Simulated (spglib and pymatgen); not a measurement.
An unreduced description of a crystal follows.

```cif
data_Ba2N2Zn
_chemical_formula_sum 'Ba2 N2 Zn1'
_space_group_name_H-M_alt 'P 1'
_space_group_IT_number 1
_cell_length_a 9.28311
_cell_length_b 5.93510
_cell_length_c 7.13798
_cell_angle_alpha 114.566
_cell_angle_beta 154.399
_cell_angle_gamma 50.257
loop_
_space_group_symop_operation_xyz
  'x, y, z'
loop_
_atom_site_label
_atom_site_type_symbol
_atom_site_fract_x
_atom_site_fract_y
_atom_site_fract_z
_atom_site_occupancy
Ba1 Ba 0.67106 0.25223 0.81085 1
Ba2 Ba 0.67106 0.94279 0.19197 1
N1 N 0.67106 0.73822 0.78283 1
N2 N 0.67106 0.45680 0.21999 1
Zn1 Zn 0.67106 0.59751 0.50141 1
```

Determine the space group and list the independent atoms.

Tetragonal, point group 4/mmm, Pearson symbol tI10; the primitive cell holds 5 atoms. Sites, in one of the equivalent choices of origin:

Space group I4/mmm (No. 139); a = 4.1967 Å, b = 4.1967 Å, c = 12.9837 Å, α = 90.00°, β = 90.00°, γ = 90.00°

```json
[
 {"atom": "Ba", "site": "4e", "symmetry": "4mm", "x": "0.0000", "y": "0.0000", "z": "0.3453"},
 {"atom": "Zn", "site": "2a", "symmetry": "4/mmm", "x": "0.0000", "y": "0.0000", "z": "0.0000"},
 {"atom": "N", "site": "4e", "symmetry": "4mm", "x": "0.0000", "y": "0.0000", "z": "0.1407"}
]
```

The structure is the DFT-relaxed one (GGA, GGA+U or r2SCAN) of Materials Project entry mp-9307. Analysis: spglib and pymatgen, 0.01 Å.
